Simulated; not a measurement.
Total density of states per atom from plane-wave PAW r²SCAN, in 0.25 eV bins, energy from the Fermi level:

(E (eV), states/eV/atom): (-7.85, 0.34); (-7.60, 0.65); (-7.35, 0.25); (-7.10, 0.07); (-6.85, 0.02); (-6.60, 0.03); (-6.35, 0.07); (-6.10, 0.20); (-5.85, 0.36); (-5.60, 0.39); (-5.35, 0.25); (-5.10, 0.18); (-4.85, 0.14); (-4.60, 0.11); (-4.35, 0.09); (-4.10, 0.07); (-3.85, 0.05); (-3.60, 0.03); (-3.35, 0.98); (-3.10, 0.89); (-2.85, 0.80); (-2.60, 1.22); (-2.35, 0.12); (-2.10, 0.00); (-1.85, 0.00); (-1.60, 0.00); (-1.35, 0.00); (-1.10, 0.09); (-0.85, 0.79); (-0.60, 1.26); (-0.35, 0.96); (-0.10, 1.04); (0.15, 0.83); (0.40, 0.73); (0.65, 0.22); (0.90, 0.08); (1.15, 0.10); (1.40, 0.85); (1.65, 0.81); (1.90, 1.05); (2.15, 0.62); (2.40, 0.32); (2.65, 0.16); (2.90, 0.07); (3.15, 0.02); (3.40, 0.00); (3.65, 0.01); (3.90, 0.36); (4.15, 1.00); (4.40, 0.92); (4.65, 0.88)

Question: Which of these materials gives this?
(A) Ge, I4_132 (Ge on 8a)
(B) Ti5Ge3, P6_3/mcm (Ti on 6g, Ti on 4d, Ge on 6g)
(C) FeGe, nearly CsCl type
(D) Ni5Ge3, C2/c (Pearson symbol mS32)

Answer: A, Ge, I4_132 (Ge on 8a). Within 0.5 eV of the Fermi level: Ge 4p 93 %, Ge 4s 6 %. Projections are on Löwdin-orthogonalised atomic valence shells; empty p or d shells of many metals are not among them.

The start of the workflow was typed in or built on a structure type; neither database checked (COD, Materials Project) lists it. It is not the phase usual at ambient conditions (space group No. 227). Symmetry was held in the r²SCAN relaxation; its stability against distortions is not shown here. The volume moved by 42 % from the start of the relaxation. Scalar-relativistic: spin–orbit coupling is off unless named, which matters more the heavier the elements.

Potentials: the later of the program's two PAW sets.
